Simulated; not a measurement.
A bilayer cut from bulk PbI$_{2}$ (CdI2 type), in the bulk's stacking and in-plane cell, with 15 Å of vacuum. The upper layer (atoms 4 to 6) slides over the lower.

```
CELL_PARAMETERS angstrom
      4.55901     0.00000     0.00000
      2.27951     3.94822     0.00000
      0.00000     0.00000    25.75104
ATOMIC_POSITIONS crystal
  I  0.66667 0.66667 0.29051
  Pb 0.00000 0.00000 0.36426
  I  0.33333 0.33333 0.43777
  I  0.66667 0.66667 0.56223
  Pb 0.00000 0.00000 0.63574
  I  0.33333 0.33333 0.70949
```

In-plane vectors a = (4.559, 0.000) Å, b = (2.280, 3.948) Å, area 18.00 Å². The shift is x·a + y·b, and the map repeats with period 1 in x and y. Atoms relax along the normal only. γ = [E(shift) − E(0)] / area.

All values below come from PBE-D3(BJ) (plane waves to 420 eV, PAW, scalar-relativistic). k mesh 8×8×1 (Γ-centred), Fermi-Dirac smearing 0.05 eV. E is the zero-smearing estimate. PbI2 was relaxed with its symmetry unable to fall. Spin-orbit coupling is left out, though I and Pb are heavy. γ is measured from zero shift.

| γ (meV/Å²) | x = 0.000 | x = 0.167 | x = 0.333 | x = 0.500 | x = 0.667 | x = 0.833 |
|---|---|---|---|---|---|---|
| y = 0.000 | 0.0 | 1.3 | 2.9 | [?] | 2.9 | 1.3 |
| y = 0.167 | 1.3 | 1.3 | 1.5 | 1.5 | 1.3 | 1.3 |
| y = 0.333 | 2.9 | 1.5 | 0.3 | 1.5 | 2.9 | [?] |
| y = 0.500 | [?] | 1.5 | 1.5 | [?] | [?] | [?] |
| y = 0.667 | 2.9 | 1.3 | 2.9 | [?] | 4.7 | [?] |
| y = 0.833 | 1.3 | 1.3 | [?] | [?] | [?] | [?] |

### Question
Some entries are withheld; supply them.

### Answer

- y = 0.000, x = 0.500: 3.3
- y = 0.333, x = 0.833: 3.3
- y = 0.500, x = 0.000: 3.3
- y = 0.500, x = 0.500: 3.3
- y = 0.500, x = 0.667: 4.3
- y = 0.500, x = 0.833: 4.3
- y = 0.667, x = 0.500: 4.3
- y = 0.667, x = 0.833: 4.3
- y = 0.833, x = 0.333: 3.3
- y = 0.833, x = 0.500: 4.3
- y = 0.833, x = 0.667: 4.3
- y = 0.833, x = 0.833: 3.3

(The slope of γ gives the shear force per area between the displaced halves; near zero shift its curvature is an elastic stiffness.)
